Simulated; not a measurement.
ZnRh:
```xyz
2
Lattice="2.9732 0.0000 0.0000 0.0000 2.9732 0.0000 0.0000 0.0000 2.9732" Properties=species:S:1:pos:R:3 pbc="T T T"
Zn     1.4866     1.4866     1.4866
Rh     0.0000     0.0000     0.0000
```

Relaxed with PBEsol.

Question: Decompose the optical modes at the zone centre into irreducible representations, and say which are infrared and Raman allowed.

Answer: Point group m-3m: Γ_opt = T1u. Infrared: T1u. Raman: none.

Question: Assign frequencies (DFPT, PBEsol in a plane-wave PAW code).

Answer: T1u 234 cm⁻¹.

Space group Pm-3m (CsCl type). The first step of the workflow began from a Materials Project structure, measured or hypothetical; the Crystallography Open Database copy checked does not list it. With Zn and Rh taken as one species the cell has the higher symmetry Im-3m, so it may be an ordered model of a mixed-site phase. Whether it is the stable phase at ambient conditions was not checked. The cell was relaxed with PBEsol under the symmetry of its start; of distortions, only those at the zone centre were tested. The run is not spin-polarised. As this level gives no gap, phonon frequencies hold no LO–TO term and depend on the k-mesh and smearing (Fermi–Dirac, 0.1 eV here).

Potentials: the later of the program's two PAW sets.
